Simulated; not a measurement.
**Data sheet: Mg₂H₆Os (DFT)**

Mg$_{2}$H$_{6}$Os:
```
CELL_PARAMETERS angstrom
      0.00000     3.30922     3.30922
      3.30922     0.00000     3.30922
      3.30922     3.30922     0.00000
ATOMIC_POSITIONS crystal
  Mg 0.75000 0.75000 0.75000
  Mg 0.25000 0.25000 0.25000
  H  0.74436 0.74436 0.25564
  H  0.25564 0.25564 0.74436
  H  0.25564 0.74436 0.74436
  H  0.74436 0.25564 0.25564
  H  0.74436 0.25564 0.74436
  H  0.25564 0.74436 0.25564
  Os 0.00000 0.00000 0.00000
```

Space group Fm-3m (No. 225); conventional cell a = 6.6184 Å, b = 6.6184 Å, c = 6.6184 Å, α = 90.00°, β = 90.00°, γ = 90.00°.

Method: the unnamed program at the PBEsol level (PAW). Geometry: relaxed at this level of theory. Other levels are named where they apply.

### Cell and energy

```yaml
volume_per_atom: 8.05 Å³
density: 5.61 g/cm³
Formation energy from the elements (no fitted shifts): -0.39 eV/atom
```

### Electronic structure

```yaml
band_gap: 3.25 eV (smallest direct gap 3.26 eV)
valence_band_maximum: at W
conduction_band_minimum: on the Γ–X line, 83 % of the way from Γ (6 equivalent valleys)
electron_effective_mass: 0.53, 0.53, 2.4 mₑ (principal values)
Electron effective mass with spin–orbit coupling: 0.55, 0.55, 2.2 mₑ (principal values)
Weight of the conduction-edge state by species (Voronoi cells): H 59 %, Os 36 %, Mg 5 %
Hole effective mass with spin–orbit coupling: 4.0, 4.0, 12 mₑ (principal values)
Weight of the valence-edge state by species (Voronoi cells): Os 59 %, H 36 %, Mg 5 %
HSE06 gap on the PBEsol cell: 4.63 eV
Gap with spin–orbit coupling: 3.10 eV
```

### Mechanics

```yaml
Bulk modulus (Birch–Murnaghan fit): 82.4 GPa
Pressure derivative B′: 4.0
Elastic constants (relaxed ions, GPa): C11 = 157, C12 = 45.2, C44 = 57.8
mechanical_stability: stable (all eigenvalues of C positive)
hill_bulk_and_shear_moduli: 82.5 and 57.1 GPa
Young's modulus: 139 GPa
Poisson's ratio: 0.22
debye_temperature_from_the_elastic_constants: 524 K
```

### Dielectric response

```yaml
Electronic dielectric constant ε∞ (DFPT): 5.26
Born charges (a third of the trace): Mg +2.14, H -0.08, Os -3.82 e
```

The first step of the workflow began from a Materials Project structure, measured or hypothetical; the Crystallography Open Database copy checked does not list it. Its standing as an ambient phase is unchecked. The cell was relaxed with PBEsol under the symmetry of its start; its stability against distortions is not shown here. No spin polarisation was allowed. The references are the lowest solids computed at this level, not always the standard phases (solids in place of the gases). Scalar-relativistic: spin–orbit coupling is off unless named, which matters more the heavier the elements.

Potentials: the later of the program's two PAW sets.
